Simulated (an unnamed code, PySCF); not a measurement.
A molecule has these computed properties:

| Item | Value |
|---|---|
| dipole moment (M06-2X/def2-TZVPD, PySCF; gas phase, geometry B3LYP-D3(BJ)/def2-TZVPD) | 6.30 D |
| highest occupied level (M06-2X/def2-TZVPD, PySCF; gas phase, geometry B3LYP-D3(BJ)/def2-TZVPD) | -8.78 eV |
| dipole moment (PBE/def2-TZVPD, PySCF; gas phase, geometry B3LYP-D3(BJ)/def2-TZVPD) | 5.16 D |
| orbital gap (B3LYP/def2-TZVPD, PySCF; gas phase, geometry B3LYP-D3(BJ)/def2-TZVPD) | 3.72 eV |
| orbital gap (ωB97X/def2-TZVPD, PySCF; gas phase, geometry PBE0-D3(BJ)/def2-TZVPD) | 8.66 eV |
| highest occupied level (ωB97X/def2-TZVPD, PySCF; gas phase, geometry PBE0-D3(BJ)/def2-TZVPD) | -9.92 eV |
| dipole moment (B3LYP/def2-TZVPD, PySCF; gas phase, geometry B3LYP-D3(BJ)/def2-TZVPD) | 5.60 D |
| dipole moment (PBE/def2-TZVPD, PySCF; gas phase, geometry PBE0-D3(BJ)/def2-TZVPD) | 5.09 D |
| atomisation energy (CCSD(T)/CBS(def2-TZVPP,def2-QZVPP) + [CCSDT(Q) - CCSD(T)]/def2-TZVPP + [CCSDTQ - CCSDT(Q)]/def2-SVP, the unnamed code; electronic, to ground-state atoms. No spin-orbit coupling) | 74.2 kcal/mol |

Problem. Identify it.
A) AgI (SMILES [Ag][I])
B) Ag2 (SMILES [Ag][Ag])
C) ClZn+ (SMILES [Cl][Zn+])
D) AgCl (SMILES [Cl][Ag])

Solution. D, AgCl (SMILES [Cl][Ag]). The others differ: ClZn+ (SMILES [Cl][Zn+]) has highest occupied level -16.26 eV (M06-2X/def2-TZVPD, PySCF; gas phase, geometry B3LYP-D3(BJ)/def2-TZVP) and highest occupied level -17.40 eV (ωB97X/def2-TZVPD, PySCF; gas phase, geometry PBE0-D3(BJ)/def2-TZVP); Ag2 (SMILES [Ag][Ag]) has dipole moment 0.00 D (M06-2X/def2-TZVPD, PySCF; gas phase, geometry PBE0-D3(BJ)/def2-TZVPD) and highest occupied level -6.10 eV (M06-2X/def2-TZVPD, PySCF; gas phase, geometry PBE0-D3(BJ)/def2-TZVPD); AgI (SMILES [Ag][I]) has orbital gap 3.12 eV (B3LYP/def2-TZVPD, PySCF; gas phase, geometry B3LYP-D3(BJ)/def2-TZVP) and dipole moment 4.77 D (B3LYP/def2-TZVPD, PySCF; gas phase, geometry B3LYP-D3(BJ)/def2-TZVP).

The unnamed code is a first-principles code.
